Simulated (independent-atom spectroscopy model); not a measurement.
## Simulated characterisation of BaYb₂S₄

Density 5.332 g/cm³ (from a DFT-relaxed cell); formula mass 612 g/mol; mass fractions Ba 22.5 %, Yb 56.6 %, S 21.0 %.

**Photon attenuation.** Mixture-rule values, computed from tabulated elemental coefficients (Elam et al. 2002): photoabsorption, coherent and incoherent scattering.

```
hν (keV)  μ/ρ (cm²/g)  half-value layer (mm)  photo (%)  coherent (%)  incoherent (%)
    6.63        285.2                0.00456       98.4           1.6             0.0
   8.048        173.7                0.00748       97.8           2.2             0.0
    13.4        113.6                 0.0114       97.9           2.0             0.1
   17.48        56.76                 0.0229       96.9           3.0             0.1
      50        6.070                  0.214       91.8           6.4             1.9
   59.54        3.853                  0.337       89.4           7.6             3.0
      80        4.854                  0.268       93.9           3.7             2.4
     107        2.296                  0.566       90.4           4.8             4.9
     150       0.9869                   1.32       83.2           6.1            10.7
     300       0.2284                   5.69       54.2           7.4            38.5
```

**Photoelectron survey.** Peak areas are calculated for a homogeneous solid (computed cross sections, dipole angular factors, TPP-2M paths, tabulated binding energies of the elements, no chemical shifts). The TPP-2M gap parameter is set to 0, which shortens the paths if the solid is an insulator. Listed are full shells bound by more than 14 eV, with kinetic energy above 150 eV and area above 1 % of the strongest (a doublet is listed only if both partners pass the cuts on binding and kinetic energy, and then whole if its stronger partner passes 1 %); Auger lines and the 2s levels of N, O and F are left out, and shallow levels are bands in real solids.

Conditions: photon energy 1253.6 eV, 54.7° between source and analyser.

```tsv
binding energy (eV)	assignment	relative intensity
14.8	Ba 5p3/2	2.7
17.0	Ba 5p1/2	1.3
24.1	Yb 5p3/2	7.7
30.3	Ba 5s	1.4
30.3	Yb 5p1/2	3.6
52.0	Yb 5s	3.9
89.9	Ba 4d5/2	24.7
92.6	Ba 4d3/2	17.0
162.5	S 2p3/2	33.6
163.6	S 2p1/2	17.2
178.6	Ba 4p3/2	16.3
182.4	Yb 4d5/2	100.0
191.2	Yb 4d3/2	68.3
192.0	Ba 4p1/2	7.8
230.9	S 2s	35.8
253.5	Ba 4s	6.3
339.7	Yb 4p3/2	47.7
388.7	Yb 4p1/2	18.9
480.5	Yb 4s	15.4
780.5	Ba 3d5/2	97.0
795.7	Ba 3d3/2	65.1
```

**Electron-excited X-ray lines.** Calculated thin-foil intensities (RBEB ionisation, xraylib yields and rates) for an ideal detector. Only a fixed set of main lines is modelled (Kα, Kβ; from Sc Lℓ, Lη, Lα, Lβ1-4,6,15, Lγ1-3; from Gd Mα and Mβ, which are rough), and Siegbahn partners within 80 eV are merged at their weighted mean. Lines under 0.5 % are left out.

Conditions: 60 keV beam, spectrum up to 20 keV.

| energy (keV) | assignment | relative intensity |
| --- | --- | --- |
| 1.522 | Yb Mα1,2 | 91.8 |
| 1.570 | Yb Mβ | 23.7 |
| 2.307 | S Kα1,2 | 100.0 |
| 2.464 | S Kβ1,3 | 6.2 |
| 3.954 | Ba Lℓ | 0.85 |
| 4.465 | Ba Lα1,2 | 22.0 |
| 4.827 | Ba Lβ1 | 9.7 |
| 4.897 | Ba Lβ3,4 | 3.8 |
| 5.157 | Ba Lβ2,15 | 3.5 |
| 5.531 | Ba Lγ1 | 1.6 |
| 5.804 | Ba Lγ2,3 | 0.87 |
| 6.545 | Yb Lℓ | 1.9 |
| 7.411 | Yb Lα1,2 | 42.0 |
| 8.313 | Yb Lβ4 | 3.3 |
| 8.402 | Yb Lβ1 | 17.0 |
| 8.537 | Yb Lβ3 | 4.4 |
| 8.757 | Yb Lβ2,15 | 7.1 |
| 9.780 | Yb Lγ1 | 3.0 |
| 10.121 | Yb Lγ2,3 | 1.9 |

**Electron mean free paths.** Computed with TPP-2M (inelastic) and free-atom Dirac partial waves (elastic, transport); the effective attenuation length for overlayers is L = λ(1 − 0.738 ω) with albedo ω = λ/(λ + λ_tr). The TPP-2M gap parameter is set to 0, which shortens the paths if the solid is an insulator. Both formulas are extrapolated above 2 keV.

TPP-2M valence count per formula unit: 42; free-electron plasmon energy 17.4 eV.

```
energy (eV)  inelastic λ (nm)  elastic (nm)  transport (nm)  albedo  attenuation length (nm)
        100             0.517         0.354            1.29   0.287                    0.407
        200             0.706         0.523            2.08   0.253                    0.574
        229             0.763         0.561            2.28   0.251                    0.622
       1200              2.42          1.37            8.96   0.213                     2.04
       2000              3.62          1.85            16.4   0.181                     3.14
       3000              5.03          2.37            27.8   0.153                     4.46
       5000              7.66          3.28            56.3   0.120                     6.98
       9950              13.7          5.18             154   0.081                     12.8
```
